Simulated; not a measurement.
The relaxed structure here is a generated cell of Cd: the first start was made by placing the elements on the sites of a structure type, and the end was not matched to a known phase here, so it may be hypothetical. Known forms of Cd include space group No. 194.

A relaxed structure of Cd. Level of theory: r2SCAN (plane waves to 500 eV, PAW, scalar-relativistic).

```cif
data_Cd2
_chemical_formula_sum 'Cd2'
_space_group_name_H-M_alt 'P 1'
_space_group_IT_number 1
_cell_length_a 4.61011
_cell_length_b 4.61011
_cell_length_c 4.61011
_cell_angle_alpha 60.000
_cell_angle_beta 60.000
_cell_angle_gamma 60.000
loop_
_space_group_symop_operation_xyz
  'x, y, z'
loop_
_atom_site_label
_atom_site_type_symbol
_atom_site_fract_x
_atom_site_fract_y
_atom_site_fract_z
_atom_site_occupancy
Cd1 Cd 0.25000 0.25000 0.25000 1
Cd2 Cd 0.00000 0.00000 0.00000 1
```

**Question.** Determine the symmetry and give the standard cell with its independent sites.

**Answer.** Space group Fd-3m, origin choice 1 (No. 227); a = b = c = 6.5197 Å, α = β = γ = 90.00°

| atom | site | symmetry | x | y | z |
|---|---|---|---|---|---|
| Cd | 8b | -43m | 0.5000 | 0.5000 | 0.5000 |

This is the diamond type. Site 8a at (0, 0, 0) describes the same structure with the origin shifted.

**Question.** Give the shortest distances between elements (the closest pairs, up to four, under 3.6 Å).

**Answer.** Cd–Cd 2.82 Å.

| Quantity | Value |
|---|---|
| Volume per atom | 34.64 Å³ |
| Density | 5.39 g/cm³ |
| Band gap | no gap (metallic) |
| Density of states at the Fermi level | about 0.69 states/eV/atom (0.05 eV Fermi–Dirac broadening, 12×12×12 k-mesh) |

The run was done without spin polarisation.

The run could not lose the symmetry of its start: the end is stationary, and may be a saddle point rather than a minimum.

All atoms sit on sites fixed by symmetry, so only the cell could relax.
